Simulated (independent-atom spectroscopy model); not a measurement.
**X-ray reflectivity of Pd / La / InP**

Simulated: specular X-ray reflectivity by Parratt recursion with Névot-Croce roughness and Henke factors; no beam divergence or background; θ is the grazing angle of incidence, not 2θ. Photon energy 8047.8 eV; layers from the top.

```
layer  density (g/cm³)  thickness (nm)  roughness of its top (nm)
   Pd            11.25            33.1                          1
   La             5.81              12                       0.16
  InP             4.81       substrate                       0.15
```

(θ (°), log₁₀ R): (0.070, -0.01), (0.090, -0.02), (0.110, -0.02), (0.130, -0.02), (0.150, -0.03), (0.170, -0.03), (0.190, -0.04), (0.210, -0.04), (0.230, -0.05), (0.250, -0.05), (0.270, -0.06), (0.290, -0.07), (0.310, -0.08), (0.330, -0.09), (0.350, -0.10), (0.370, -0.12), (0.390, -0.14), (0.410, -0.17), (0.430, -0.23), (0.450, -0.35), (0.470, -0.61), (0.490, -0.73), (0.510, -0.99), (0.530, -1.26), (0.550, -1.15), (0.570, -1.25), (0.590, -1.64), (0.610, -1.84), (0.630, -1.62), (0.650, -1.60), (0.670, -1.83), (0.690, -2.29), (0.710, -2.37), (0.730, -2.06), (0.750, -1.97), (0.770, -2.14), (0.790, -2.65), (0.810, -3.17), (0.830, -2.55), (0.850, -2.31)

The reflectivity stays below one half from 0.45° on. Away from its ends the grid shows 4 minima deeper than 0.02 in log₁₀ R, and log₁₀ R is -2.3 at 0.85°.
